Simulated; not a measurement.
A starting guess for InP:

```yaml
crystal:
  lattice:
    - [0.00000, 2.91591, 2.91591]
    - [2.91591, 0.00000, 2.91591]
    - [2.91591, 2.91591, 0.00000]
  atoms:
    - { symbol: P, position: [0.75000, 0.75000, 0.75000] }
    - { symbol: In, position: [0.00000, 0.00000, 0.00000] }
```

Question: What pressure does DFT-PBEsol with PAW potentials find here?

Answer: 1.7 GPa.

Question: Cell and atoms are relaxed under the start's symmetry. What changes?

Answer: The volume grows by 2.4 % and the energy changes by -3 meV/atom; space group F-43m. Structure at the end of this first relaxation, on a coarse k-mesh:
```yaml
crystal:
  lattice:
    - [0.00000, 2.93912, 2.93912]
    - [2.93912, 0.00000, 2.93912]
    - [2.93912, 2.93912, 0.00000]
  atoms:
    - { symbol: P, position: [0.75000, 0.75000, 0.75000] }
    - { symbol: In, position: [0.00000, 0.00000, 0.00000] }
```

The PBEsol relaxation kept the symmetry of its start.

Potentials: the later of the program's two PAW sets.
